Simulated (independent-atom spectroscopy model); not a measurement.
# Ion backscattering of Cs₂CoAgF₆

Material: Cs₂CoAgF₆, density 5.071 g/cm³ (from a DFT-relaxed cell). Calculated for a thin film: kinematic factor at the mean atomic weight, Rutherford cross section in the laboratory frame with L'Ecuyer screening, area = atoms × cross section. Energy loss, isotope splitting and nuclear resonances are left out, resolution is ideal, and atoms about as light as the ion give no peak.

Conditions: 0.3 MeV ¹H ions, scattering angle 120°.

```tsv
energy (keV)	assignment	relative intensity	kinematic factor	cross section (b/sr)
255.8	F	8.3	0.8528	2.06
285.0	Co	12.3	0.9500	18.4
291.7	Ag	36.8	0.9724	55.0
293.3	Cs	100.0	0.9775	74.8
```

Q: How do the shares of the listed intensity compare with the atomic fractions?

A: Cs: 63.6 % of the intensity, 20.0 % of the atoms; Ag: 23.4 % of the intensity, 10.0 % of the atoms; Co: 7.8 % of the intensity, 10.0 % of the atoms; F: 5.3 % of the intensity, 60.0 % of the atoms. The Rutherford cross section grows roughly as Z².
